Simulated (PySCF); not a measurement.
A molecule has these computed properties:

```
Item                                                                                                Result
----------------------------------------------------------------------------------------------  ----------
orbital gap (PBE/def2-TZVPD, PySCF; gas phase, geometry B3LYP-D3(BJ)/def2-SVP)                     4.60 eV
dipole moment (PBE/def2-TZVPD, PySCF; gas phase, geometry B3LYP-D3(BJ)/def2-SVP)                    1.07 D
mean static polarisability (PBE/def2-TZVPD, PySCF; gas phase, geometry B3LYP-D3(BJ)/def2-SVP)   65.5 bohr³
orbital gap (PBE0/def2-TZVPD, PySCF; gas phase, geometry B3LYP-D3(BJ)/def2-SVP)                    6.85 eV
highest occupied level (PBE0/def2-TZVPD, PySCF; gas phase, geometry B3LYP-D3(BJ)/def2-SVP)        -9.23 eV
dipole moment (PBE0/def2-TZVPD, PySCF; gas phase, geometry B3LYP-D3(BJ)/def2-SVP)                   1.10 D
highest occupied level (PBE/def2-TZVPD, PySCF; gas phase, geometry B3LYP-D3(BJ)/def2-SVP)         -7.90 eV
mean static polarisability (PBE0/def2-TZVPD, PySCF; gas phase, geometry B3LYP-D3(BJ)/def2-SVP)  61.8 bohr³
```

To which candidate do these values belong?
A) BrClFGa (SMILES [F][Ga]([Cl])[Br])
B) CH3ClGa (SMILES [CH3][Ga][Cl], multiplicity 2)
C) AgF (SMILES [F][Ag])
D) CF2 (SMILES F[C]F)

A, BrClFGa (SMILES [F][Ga]([Cl])[Br]). The others differ: CF2 (SMILES F[C]F) has mean static polarisability 16.6 bohr³ (PBE0/def2-TZVPD, PySCF; gas phase, geometry B3LYP-D3(BJ)/def2-TZVP) and mean static polarisability 17.8 bohr³ (PBE/def2-TZVPD, PySCF; gas phase, geometry B3LYP-D3(BJ)/def2-TZVP); CH3ClGa (SMILES [CH3][Ga][Cl], multiplicity 2) has dipole moment 2.82 D (PBE0/def2-TZVPD, PySCF; gas phase, geometry B3LYP-D3(BJ)/def2-TZVP) and dipole moment 2.70 D (PBE/def2-TZVPD, PySCF; gas phase, geometry B3LYP-D3(BJ)/def2-TZVP); AgF (SMILES [F][Ag]) has dipole moment 5.30 D (PBE/def2-TZVPD, PySCF; gas phase, geometry B3LYP-D3(BJ)/def2-TZVPD) and mean static polarisability 27.6 bohr³ (PBE/def2-TZVPD, PySCF; gas phase, geometry B3LYP-D3(BJ)/def2-TZVPD).
